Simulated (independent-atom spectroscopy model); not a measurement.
X-ray reflectivity of SiO₂ / WS₂ / MgF₂ / MgO

Simulated: specular X-ray reflectivity by Parratt recursion with Névot-Croce roughness and Henke factors; no beam divergence or background; θ is the grazing angle of incidence, not 2θ. Photon energy 17479.3 eV; layers from the top.

```csv
layer,density (g/cm³),thickness (nm),roughness of its top (nm)
SiO₂,1.93,15.7,0.59
WS₂,6.71,36.2,0.3
MgF₂,2.96,42.4,0.43
MgO,3.58,substrate,0.48
```

(θ (°), log₁₀ R): (0.060, 0.00), (0.070, 0.00), (0.080, -0.01), (0.090, -0.01), (0.100, -0.02), (0.110, -0.03), (0.120, -0.07), (0.130, -0.13), (0.140, -0.15), (0.150, -0.17), (0.160, -0.30), (0.170, -0.75), (0.180, -0.80), (0.190, -1.38), (0.200, -1.63), (0.210, -1.49), (0.220, -1.87), (0.230, -2.35), (0.240, -2.33), (0.250, -1.68), (0.260, -1.79), (0.270, -2.09), (0.280, -2.43), (0.290, -1.93), (0.300, -2.08), (0.310, -2.53), (0.320, -3.64), (0.330, -3.01), (0.340, -2.69), (0.350, -2.72), (0.360, -2.70), (0.370, -3.11), (0.380, -3.15), (0.390, -2.60), (0.400, -2.59), (0.410, -2.75), (0.420, -3.58), (0.430, -3.20), (0.440, -3.06), (0.450, -3.17), (0.460, -3.32), (0.470, -3.89), (0.480, -4.61), (0.490, -3.60), (0.500, -3.22), (0.510, -3.06), (0.520, -3.47), (0.530, -3.83), (0.540, -3.55), (0.550, -3.33)

The reflectivity stays below one half from 0.16° on. Away from its ends the grid shows 8 minima deeper than 0.02 in log₁₀ R, and log₁₀ R is -3.3 at 0.55°. Above the critical angle this step would barely resolve the fastest fringes.
